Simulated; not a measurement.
## Is this Nb₃Te stable against decomposition?

These are results of an electronic-structure code, DFT PBE, scalar-relativistic, plane waves, PAW, not measurements. All cells share a 420 eV cutoff and Γ-centred k meshes spaced at most about 0.3 Å⁻¹ (about 0.25 or finer for metals, 2π included). No spin polarisation.

The zero of energy is the elements' standard structures at the same level; no fitted shifts are applied.

All energies are static (0 K, no zero-point motion). Spin–orbit coupling, which can matter for Te, is left out. The reference form of Te is held partly by dispersion forces, which this level lacks.

The competitors are the elements and 7 reference phases of this chemical system (from databases or known types: Nb2Te3, Nb3Te, Nb3Te4, Nb5Te4, NbTe, NbTe2, NbTe4), relaxed at the same level; other known phases may be missing.

The candidate was reached from: random cell.

```cif
data_structure
_symmetry_space_group_name_H-M 'P 1'
_symmetry_Int_Tables_number 1
_cell_length_a 4.7305
_cell_length_b 4.7305
_cell_length_c 4.7305
_cell_angle_alpha 60.000
_cell_angle_beta 60.000
_cell_angle_gamma 60.000
_cell_volume 74.85
loop_
_atom_site_label
_atom_site_type_symbol
_atom_site_fract_x
_atom_site_fract_y
_atom_site_fract_z
_atom_site_occupancy
Nb1 Nb 0.75000 0.75000 0.75000 1
Nb2 Nb 0.25000 0.25000 0.25000 1
Nb3 Nb 0.00000 0.00000 0.00000 1
Te1 Te 0.50000 0.50000 0.50000 1
```

Task: Into what would it decompose?

Result: Its formation energy is 0.149 eV/atom. The lowest competing mixture at this composition is this:

```csv
phase,space group,source,share of atoms,ΔE_f (eV/atom)
Nb,-,element,0.4375,0.000
Nb5Te4,I4/m (No. 87),COD,0.5625,-0.368
```

The mixture lies at -0.207 eV/atom, and the candidate lies 0.36 eV/atom above it. The candidate matches no cell in the subsets of the Crystallography Open Database and the Materials Project at hand. The margin is far too high for a likely synthesis. The Crystallography Open Database lists this formula in another space group (No. 223). It has the BiF3 (D0_3) type.
